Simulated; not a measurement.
## Computed properties of Y2Co3Si5

Y$_{2}$Co$_{3}$Si$_{5}$:
```yaml
crystal:
  lattice:
    - [5.35336, 5.67715, 0.00000]
    - [-5.35336, 5.67715, 0.00000]
    - [-2.64179, 0.00000, 4.81503]
  atoms:
    - { symbol: Y, position: [0.86940, 0.40078, 0.73627] }
    - { symbol: Y, position: [0.13060, 0.59922, 0.26373] }
    - { symbol: Y, position: [0.40078, 0.86940, 0.76373] }
    - { symbol: Y, position: [0.59922, 0.13060, 0.23627] }
    - { symbol: Co, position: [0.26253, 0.46213, 0.87338] }
    - { symbol: Co, position: [0.73747, 0.53787, 0.12662] }
    - { symbol: Co, position: [0.46213, 0.26253, 0.62662] }
    - { symbol: Co, position: [0.53787, 0.73747, 0.37338] }
    - { symbol: Co, position: [0.00403, 0.00403, 0.75000] }
    - { symbol: Co, position: [0.99597, 0.99597, 0.25000] }
    - { symbol: Si, position: [0.06103, 0.73925, 0.66329] }
    - { symbol: Si, position: [0.93897, 0.26075, 0.33671] }
    - { symbol: Si, position: [0.73925, 0.06103, 0.83671] }
    - { symbol: Si, position: [0.26075, 0.93897, 0.16329] }
    - { symbol: Si, position: [0.21628, 0.21628, 0.75000] }
    - { symbol: Si, position: [0.78372, 0.78372, 0.25000] }
    - { symbol: Si, position: [0.51141, 0.51141, 0.75000] }
    - { symbol: Si, position: [0.48859, 0.48859, 0.25000] }
    - { symbol: Si, position: [0.76833, 0.76833, 0.75000] }
    - { symbol: Si, position: [0.23167, 0.23167, 0.25000] }
```
The run is spin-polarised; directions of the larger spins, atom by atom: 0 0 0 0 0 0 0 0 ↓ ↓ 0 0 0 0 0 0 0 0 0 0. The first four Co atoms, marked 0, carry smaller moments in the same direction (about 0.17 μB each on a coarser mesh).

Space group C2/c (No. 15); conventional cell a = 10.707 Å, b = 11.354 Å, c = 5.492 Å, α = γ = 90.00°, β = 118.75°.

Method: r²SCAN in a plane-wave PAW code. The cell and atoms are relaxed at this level. Other levels are named where they apply.

Cell and energy:

```json
{
  "volume_per_atom": "14.63 Å³",
  "density": "5.62 g/cm³",
  "Formation energy from the elements (no fitted shifts)": "-0.72 eV/atom"
}
```

Electronic structure:

```json
{
  "electronic_character": "metallic (no gap)",
  "Density of states at the Fermi level": "0.38 states/eV per atom (mean over ±0.08 eV)"
}
```

Magnetism:

```json
{
 "magnetic_order": "ferromagnetic",
 "net_moment": "0.08 μB per atom"
}
```

The workflow started from a Materials Project entry (that database holds measured and hypothetical structures alike); the Crystallography Open Database copy checked does not list it. Its standing as an ambient phase is unchecked. The r²SCAN relaxation kept the symmetry of its start; whether a distortion lowers the energy is not shown. Magnetic state: ferromagnetic. All 3 collinear starts tried on coarse meshes, one of them antiferromagnetic, ended in this same state, so no antiferromagnetic order was compared with it; it is not a proven ground state. Other orbital occupations within this spin state were not tried. For itinerant 3d metals, meta-GGAs of the SCAN family and hybrids are commonly reported to give too large moments. The references are the lowest solids computed at this level, not always the standard phases. Scalar-relativistic: spin–orbit coupling is off unless named, which matters more the heavier the elements.

Potentials: the later of the program's two PAW sets.
